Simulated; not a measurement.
With DFT-PBEsol with PAW potentials, BN in the NiAs type structure (P6_3/mmc) relaxes to a = 2.483 Å, c = 4.004 Å. B has 6 nearest neighbours from 1.75 Å (octahedral). Against the elements it lies at 0.36 eV/atom, with no fitted shifts.

The Kohn–Sham gap is 1.56 eV (indirect). The valence maximum lies on the Γ–M line, 35 % of the way from Γ and the conduction minimum at K (2 equivalent valleys). HSE06 on the same cell gives 2.59 eV. The electron mass is 0.40, 0.66, 0.66 mₑ (principal values). The hole mass is 0.22, 0.72, 1.4 mₑ (principal values).

The bulk modulus is 388 GPa. The relaxed-ion elastic constants in GPa are C11 = 708, C12 = 382, C13 = 40.0, C33 = 1160, C44 = -40.9. Perturbation theory gives ε∞ = 8.04 (xx = yy), 9.24 (zz). Born charges are B +3.55, N -3.55 e. The phonon dispersion is unstable, down to 736i cm⁻¹. Without the LO–TO term the highest mode at Γ lies at 1117 cm⁻¹.

A made-up cell: these elements were put on the sites of a structure type. Its sites differ from those of the usual phase in this space group: another stacking or structure type. Symmetry was held in the PBEsol relaxation. Its formation energy is positive at this level, so the cell may be metastable or incomplete. The references are the lowest solids computed at this level, not always the standard phases (solids in place of the gases).

Potentials: the later of the program's two PAW sets.
